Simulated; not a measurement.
## Ba6LiNb2IrCl2O12 — ⁹³Nb NMR of the central transition

Cell: a computed structure from the Materials Project (it need not be an observed phase).

```cif
data_Ba6LiNb2IrCl2O12
_symmetry_space_group_name_H-M 'Cm'
_symmetry_Int_Tables_number 8
_cell_length_a 11.0824
_cell_length_b 5.8886
_cell_length_c 15.0506
_cell_angle_alpha 90.000
_cell_angle_beta 94.133
_cell_angle_gamma 90.000
loop_
_atom_site_label
_atom_site_type_symbol
_atom_site_symmetry_multiplicity
_atom_site_Wyckoff_symbol
_atom_site_fract_x
_atom_site_fract_y
_atom_site_fract_z
Ba1 Ba 2 a 0.6931 0.0000 0.6224
Ba2 Ba 2 a 0.6844 0.0000 0.2038
Ba3 Ba 2 a 0.3431 0.0000 0.3583
Ba4 Ba 2 a 0.3474 0.0000 0.0736
Ba5 Ba 2 a 0.6427 0.0000 0.9418
Ba6 Ba 2 a 0.2869 0.0000 0.8021
Li Li 2 a 0.5004 0.0000 0.7277
Nb8 Nb 2 a 0.9969 0.0000 0.1854
Nb9 Nb 2 a 0.9918 0.0000 0.8148
Ir Ir 2 a 0.9943 0.0000 0.9954
Cl11 Cl 2 a 0.3599 0.0000 0.5902
Cl12 Cl 2 a 0.6952 0.0000 0.4170
O13 O 4 b 0.5606 0.7358 0.0885
O14 O 4 b 0.4078 0.7421 0.2365
O15 O 4 b 0.5805 0.7372 0.7498
O17 O 2 a 0.1479 0.0000 0.2541
O18 O 4 b 0.4326 0.2529 0.9035
O19 O 2 a 0.8401 0.0000 0.7484
O21 O 2 a 0.1478 0.0000 0.9229
O24 O 2 a 0.8437 0.0000 0.0727
```

One atom of each set is listed; the run and its k-mesh use a cell of 24 atoms with edges of 6.27, 6.27, 15.05 Å.

All values are calculated (DFT, PBE, plane waves and PAW, scalar-relativistic, 420 eV cutoff, Γ-centred 5×5×2 k-points, Fermi–Dirac smearing 0.02 eV), not measured.

⁹³Nb has I = 9/2 and Q = -320.0 mb (Pyykkö 2018); at 18.8 T its Larmor frequency is ν₀ = 196.5 MHz (from the bare nuclear moment; shielding lowers the observed one by a per cent or two). Only the quadrupole interaction is simulated: positions count from each site's isotropic chemical shift, and shift anisotropy, dipolar and J coupling are left out.

The Nb sites: Nb8 (1 atom; 6 O at 1.90–2.31 Å); Nb9 (1 atom; 6 O at 1.89–2.29 Å).

Fitted components of the simulated spectrum:

```json
{"component": "A", "|C_Q| (MHz)": "24.9", "η": "0.70"}
{"component": "B", "|C_Q| (MHz)": "47.5", "η": "0.52"}
```

Q: Which site most likely gives which component?

A: By the calculation, A is Nb9, B is Nb8. Like point charges on the first shell alone (each adding as 1/d³) would give the same order.

The largest force is 0.5 eV/Å, so the atoms aren't at the calculated equilibrium and relaxing them would move these values. Without spin–orbit coupling (the program notes it for Nb) the gradients can shift by some per cent, and by up to a factor of two, as the program warns.

The run took 2.3 min of wall time (4.5 min of CPU time) and 1.5 GiB at its peak, on 2 threads of Arm Neoverse V2 (aarch64; 28 cores open to the job, memory cap 5.0 GiB, no GPU), a shared host with a load of 1.0 a core.
